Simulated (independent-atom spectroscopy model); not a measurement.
**Core-loss edges of ZnSiH₁₂O₆F₆**

Material: ZnSiH₁₂O₆F₆, density 2.017 g/cm³ (from a DFT-relaxed cell). Calculated core-loss signals from Born partial cross sections, each subshell integrated from its own tabulated edge; fine structure, white lines and giant resonances are missing. Listed are K, p, d and f edges from 35 to 3200 eV; where a pair is split by more than 0.35 of the window only the lower edge is given, and overlap of windows is ignored.

Conditions: 100 keV beam, collection semi-angle 10 mrad, window 100 eV.

```
edge (eV)  assignment  relative intensity  cross section (b)
       89     Zn M2,3                18.9              20300
       99     Si L2,3               100.0             108000
      532         O K                 7.8               1390
      685         F K                 4.1                739
     1022     Zn L2,3                0.74                799
     1839        Si K               0.035               37.1
```

No peak is listed for H: its lines are not excited, lie outside the range or fall under the cut.
